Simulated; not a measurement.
An input:

Input:
```yaml
crystal:
  lattice:
    - [1.5659007863, -5.5408465581, 0.0]
    - [1.5659007863, 5.5408465581, 0.0]
    - [0.0, 0.0, 4.9333515117]
  atoms:
    - { symbol: P, position: [0.0699779709, 0.9300220291, 0.3825626227] }
    - { symbol: P, position: [0.9300220291, 0.0699779709, 0.8825626227] }
    - { symbol: P, position: [0.7971202222, 0.2028797778, 0.20048989] }
    - { symbol: P, position: [0.2028797778, 0.7971202222, 0.70048989] }
    - { symbol: W, position: [0.4066987165, 0.5933012835, 0.4999474873] }
    - { symbol: W, position: [0.5933012835, 0.4066987165, 0.9999474873] }
kpoints:
  mp_grid: { grid: [14, 14, 8] }
  band_path:
    path:
      - [[0.0, 0.0, 0.0], [-0.5, 0.5, 0.0], [-0.2699671576, 0.7300328424, 0.0]]  # Γ-Y-C_0
      - [[0.2699671576, 0.2699671576, 0.0], [0.0, 0.0, 0.0], [0.0, 0.0, 0.5], [0.2699671576, 0.2699671576, 0.5]]  # Σ_0-Γ-Z-A_0
      - [[-0.2699671576, 0.7300328424, 0.5], [-0.5, 0.5, 0.5], [-0.5, 0.5, 0.0]]  # E_0-T-Y
      - [[0.0, 0.0, 0.0], [0.0, 0.5, 0.0], [0.0, 0.5, 0.5], [0.0, 0.0, 0.5], [-0.5, 0.5, 0.5]]  # Γ-S-R-Z-T
    npoints: 10
basis: { xc_grid: 2 }
hamiltonian:
  xc: lda
  pseudopotentials: { paw: { folder: ./paw }, kind: paw }
scf:
  n_extra_bands: 12
  convergence: { dr2_threshold: 0.0000000001 }
  occupations: { method: gaussian, width: 0.05 }
checkpoint: { write: metal.run }
output:
  forces: true
  stress: true
  eigenvalues: true
  cutoff_correction: 700 eV
  dos:
    e_range: [-15.0, 12.0]
    de: 0.05
    nscf_kmesh: { grid: [21, 21, 13] }
    projected: { site_lists: { cell: [P, W] } }
```

Q: How many symmetry operations and irreducible k-points will the run report?

A: 4 operations, 285 of 1568 k-points.

Q: With a cutoff of 420 eV, how many plane waves at Γ?

A: 1675.

It took around 4 core-minutes (rough) on shared server cores.

Space group Cmc2_1. The workflow started from a Materials Project entry (that database holds measured and hypothetical structures alike); the Crystallography Open Database files this formula in space group No. 36, but the cells were not matched. Whether it is the stable phase at ambient conditions was not checked. The cell was relaxed with LDA under the symmetry of its start; its stability against distortions is not shown here. The run is not spin-polarised. Scalar-relativistic: spin–orbit coupling is off unless named, which matters more the heavier the elements.

Potentials: the earlier of the program's two PAW sets. The files were generated under PBE; for other functionals the program regenerates the frozen cores, and for LDA and PBEsol the local potential too.

The program is a plane-wave DFT code.
